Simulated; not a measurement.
ZnF₂:
```
CELL_PARAMETERS angstrom
      4.74054     0.00000     0.00000
      0.00000     4.74054     0.00000
      0.00000     0.00000     3.14223
ATOMIC_POSITIONS crystal
  Zn 0.50000 0.50000 0.50000
  Zn 0.00000 0.00000 0.00000
  F  0.69592 0.69592 0.00000
  F  0.30408 0.30408 0.00000
  F  0.80408 0.19592 0.50000
  F  0.19592 0.80408 0.50000
```

Relaxed with HSE06. Special points in fractions of this cell's reciprocal vectors: Γ (0.000, 0.000, 0.000); X (0.000, 0.500, 0.000); M (0.500, 0.500, 0.000); Z (0.000, 0.000, 0.500); R (0.000, 0.500, 0.500); A (0.500, 0.500, 0.500).

**Question.** List the band energies nearest the valence-band maximum at these points for plane-wave PAW HSE06.

**Answer.** In eV from the valence-band maximum; about four levels below and three above (degenerate sets whole), none deeper than 8.9 eV; … stands for higher levels left out; points with the same levels are listed once.

| k | below | above |
|---|---|---|
| Γ | -0.94 -0.31 -0.31 -0.05 | 6.10 12.25 … |
| X | -0.60 -0.60 -0.37 -0.37 | 8.73 8.73 … |
| M | -1.20 -1.20 -0.33 -0.33 | 9.75 9.75 … |
| Z | -1.33 -1.33 -1.22 -1.22 | 11.07 11.07 … |
| R | -1.32 -1.32 0.00 0.00 | 11.67 11.67 … |
| A | -1.21 -1.21 -0.84 -0.84 | 10.96 10.96 … |

Space group P4_2/mnm (rutile). Symmetry was held in the HSE06 relaxation. The hybrid was solved on a coarse mesh, the path and, where they were found, the r²SCAN edge points; its band edges are the extreme levels among these.

Potentials: the later of the program's two PAW sets.
